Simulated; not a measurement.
Ag₂O:
```
CELL_PARAMETERS angstrom
      4.75658     0.00000     0.00000
      0.00000     4.75658     0.00000
      0.00000     0.00000     4.75658
ATOMIC_POSITIONS crystal
  Ag 0.75000 0.75000 0.75000
  Ag 0.75000 0.25000 0.25000
  Ag 0.25000 0.25000 0.75000
  Ag 0.25000 0.75000 0.25000
  O  0.00000 0.00000 0.00000
  O  0.50000 0.50000 0.50000
```

Cartesian axes are those of the cell as given.

### Question
Give the high-frequency dielectric tensor and the Born effective charge tensors of the independent atoms from DFPT, DFT-r²SCAN with PAW potentials.

### Answer

ε∞:
```
6.33  0.00  0.00
0.00  6.33  0.00
0.00  0.00  6.33
```
Z* of atom 1 (Ag), rows: field, columns: displacement, in e:
```
0.81  0.59  0.59
0.59  0.81  0.59
0.59  0.59  0.81
```
Z* of atom 5 (O), rows: field, columns: displacement, in e:
```
-1.63   0.00   0.00
 0.00  -1.63   0.00
 0.00   0.00  -1.63
```

Static charges for comparison (Bader): Ag1 +0.51, O5 -1.02 e. Born charges measure polarisation by displacement and can exceed these by far.

Space group Pn-3m. The r²SCAN relaxation kept the symmetry of its start; of distortions, only those at the zone centre were tested. No spin polarisation was allowed. Spin–orbit coupling is left out wherever it is not named.

Potentials: the later of the program's two PAW sets.
